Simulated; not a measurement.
HfBrN:
```
CELL_PARAMETERS angstrom
      3.56214     0.00000     0.00000
      0.00000     4.10158     0.00000
      0.00000     0.00000     8.78087
ATOMIC_POSITIONS crystal
  Hf 0.50000 0.00000 0.09815
  Hf 0.00000 0.50000 0.90185
  Br 0.50000 0.50000 0.66566
  Br 0.00000 0.00000 0.33434
  N  0.50000 0.50000 0.03450
  N  0.00000 0.00000 0.96550
```

Relaxed with r²SCAN+D4. Independent-particle spectrum: no excitons, no local fields, no scissors shift; 0.1 eV broadening; ε₁ of the summed bands alone.

Q: Tabulate the dielectric function from r²SCAN+D4 in a plane-wave PAW code.

A: 

| E (eV) | ε₁ xx | ε₂ xx | ε₁ yy | ε₂ yy | ε₁ zz | ε₂ zz |
|---|---|---|---|---|---|---|
| 0.0 | 5.84 | 0.00 | 5.25 | 0.00 | 4.52 | 0.00 |
| 0.3 | 5.85 | 0.00 | 5.27 | 0.00 | 4.52 | 0.00 |
| 0.6 | 5.89 | 0.00 | 5.30 | 0.00 | 4.54 | 0.00 |
| 0.9 | 5.96 | 0.00 | 5.36 | 0.00 | 4.57 | 0.00 |
| 1.2 | 6.06 | 0.00 | 5.45 | 0.00 | 4.61 | 0.00 |
| 1.5 | 6.21 | 0.00 | 5.57 | 0.00 | 4.66 | 0.00 |
| 1.8 | 6.43 | 0.00 | 5.73 | 0.00 | 4.73 | 0.00 |
| 2.1 | 6.76 | 0.00 | 5.95 | 0.00 | 4.81 | 0.00 |
| 2.4 | 7.59 | 0.06 | 6.26 | 0.00 | 4.92 | 0.00 |
| 2.7 | 7.26 | 1.71 | 6.75 | 0.02 | 5.05 | 0.00 |
| 3.0 | 6.81 | 1.36 | 7.49 | 0.15 | 5.22 | 0.00 |
| 3.3 | 6.96 | 1.12 | 8.51 | 1.12 | 5.42 | 0.00 |
| 3.6 | 7.39 | 0.96 | 9.08 | 1.75 | 5.70 | 0.00 |
| 3.9 | 8.11 | 0.86 | 11.31 | 3.58 | 6.07 | 0.01 |
| 4.2 | 9.38 | 0.67 | 7.60 | 9.90 | 6.61 | 0.03 |
| 4.5 | 12.39 | 1.16 | 4.11 | 7.87 | 7.42 | 0.32 |
| 4.8 | 16.90 | 7.42 | 3.16 | 7.16 | 8.61 | 0.79 |
| 5.1 | 10.58 | 14.92 | 1.10 | 6.42 | 9.77 | 3.82 |
| 5.4 | 2.00 | 15.21 | 0.57 | 3.95 | 7.83 | 6.00 |
| 5.7 | -2.38 | 7.99 | 1.20 | 2.55 | 5.86 | 5.53 |
| 6.0 | 0.92 | 5.62 | 2.35 | 2.08 | 5.84 | 6.10 |
| 6.3 | 1.53 | 6.49 | 3.02 | 2.05 | 4.42 | 5.42 |
| 6.6 | 0.72 | 5.13 | 3.47 | 2.23 | 3.76 | 6.51 |
| 6.9 | 1.63 | 5.06 | 3.89 | 2.92 | 3.23 | 4.83 |
| 7.2 | 0.93 | 5.04 | 3.89 | 2.95 | 2.79 | 4.84 |
| 7.5 | 0.95 | 4.86 | 3.68 | 4.32 | 3.49 | 4.42 |
| 7.8 | 0.29 | 3.48 | 2.57 | 3.53 | 2.95 | 4.13 |
| 8.1 | 2.25 | 3.30 | 3.44 | 2.75 | 3.88 | 3.86 |
| 8.4 | 2.35 | 4.56 | 4.18 | 4.18 | 4.71 | 4.46 |
| 8.7 | 1.33 | 4.99 | 3.54 | 4.70 | 5.42 | 6.48 |
| 9.0 | 1.19 | 4.40 | 3.02 | 5.52 | 3.96 | 8.83 |
| 9.3 | 1.16 | 4.86 | 1.86 | 6.67 | 0.03 | 10.20 |
| 9.6 | 1.12 | 4.84 | -0.41 | 5.20 | -1.26 | 6.98 |
| 9.9 | 0.32 | 5.64 | 0.07 | 3.95 | -2.33 | 6.37 |
| 10.2 | -0.81 | 5.08 | 0.08 | 3.26 | -2.32 | 4.89 |
| 10.5 | -1.31 | 3.54 | 0.97 | 2.89 | -2.06 | 3.43 |
| 10.8 | 0.68 | 3.42 | 1.00 | 3.40 | -1.46 | 2.98 |
| 11.1 | -1.76 | 4.37 | 0.91 | 3.55 | -0.99 | 2.97 |
| 11.4 | -1.18 | 3.01 | 1.08 | 3.96 | -0.94 | 3.02 |
| 11.7 | -0.99 | 3.08 | 0.07 | 4.10 | -1.23 | 2.81 |
| 12.0 | -1.01 | 2.80 | -0.33 | 3.55 | -1.32 | 2.25 |

Q: From ε at 3.1 eV (xx: 6.83 + 1.27i), find n, k, the normal reflectivity and the absorption coefficient.

A: n = 2.62, k = 0.242, R = 20 %, α = 2kE/ħc = 76000 cm⁻¹.

With all bands, ε∞ without local fields is 5.93 (xx), 5.34 (yy), 4.61 (zz). DFPT, with local fields, gives 5.83 (xx), 5.16 (yy), 3.76 (zz).

Space group Pmmn. The first step of the workflow began from a Materials Project structure, measured or hypothetical; the Crystallography Open Database files this formula in space group No. 59, but the cells were not matched. Whether it is the stable phase at ambient conditions was not checked. Symmetry was held in the r²SCAN+D4 relaxation; of distortions, only those at the zone centre were tested. No spin polarisation was allowed. Spin–orbit coupling is left out wherever it is not named.

Potentials: the later of the program's two PAW sets.
